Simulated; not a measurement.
A decomposition energy, worked out: TiMnH6

Computed with an electronic-structure code, DFT PBE, scalar-relativistic, plane waves, PAW. All cells share a 420 eV cutoff and Γ-centred k meshes spaced at most about 0.3 Å⁻¹ (about 0.25 or finer for metals, 2π included). Spin is collinear in cells that carry moments; the others ran without spin or lost their moments.

Energies over the elements count from the elements' standard structures at the same level (H₂ as a molecule), with no fitted energy shifts.

These are static total energies at zero pressure. With hydrogen, zero-point motion can shift formation energies by some tens of meV/atom. Another magnetic order may lie lower.

A trial structure of TiMnH6 (reached from: ordered mixture on the cation sites of rhenium trioxide; relaxed: space group Fm-3m (No. 225), a = 6.866 Å) has a formation energy of 0.267 eV/atom. At its composition the lowest mixture among the elements and 8 reference phases computed alike (others may be missing) consists of these:

| phase | source | ΔE_f (eV/atom) |
| --- | --- | --- |
| Mn (solid) | element | 0.000 |
| H2 (gas) | element | 0.000 |
| TiH2 (I4/mmm) | Materials Project | -0.494 |

Question: Write the balanced decomposition and find its energy per atom, per formula unit and per mole of formula units.

Answer: Balancing Ti, Mn and H gives TiMnH6 → Mn + 2 H2 + TiH2. The left side holds 8 atoms, and the products take 1/8 (Mn), 4/8 (H2) and 3/8 (TiH2) of them. The mixture therefore lies at 1/8 × (0.000) + 4/8 × (0.000) + 3/8 × (-0.494) = -0.185 eV/atom. The reaction energy is -0.185 − (0.267) = -0.452 eV/atom. Times 8 atoms that is -3.616 eV per TiMnH6, and times 96.485 it is -349 kJ per mole of TiMnH6. Decomposition is downhill, so the trial structure is unstable against this mixture. Entropy of the gas would favour the products further at finite temperature.
